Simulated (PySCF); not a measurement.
# HClSn (SMILES [Cl][SnH]): properties at several levels of theory

**Molecular properties.** Dipole moment: 2.79 D (B3LYP/def2-TZVPD, PySCF) [1]. Dipole moment: 2.75 D (PBE0/def2-TZVPD, PySCF) [1]. Highest occupied level: -6.90 eV (B3LYP/def2-TZVPD, PySCF) [1]. Highest occupied level: -7.05 eV (PBE0/def2-TZVPD, PySCF) [1]. Mean static polarisability: 59.6 bohr³ (B3LYP/def2-TZVPD, PySCF) [1]. Mean static polarisability: 59.4 bohr³ (PBE0/def2-TZVPD, PySCF) [1]. Orbital gap: 3.56 eV (B3LYP/def2-TZVPD, PySCF) [1]. Orbital gap: 3.96 eV (PBE0/def2-TZVPD, PySCF) [1].

[1] gas phase, geometry r2SCAN-D4/def2-TZVP.

Each value carries the errors of the level beside it; levels differ from row to row.
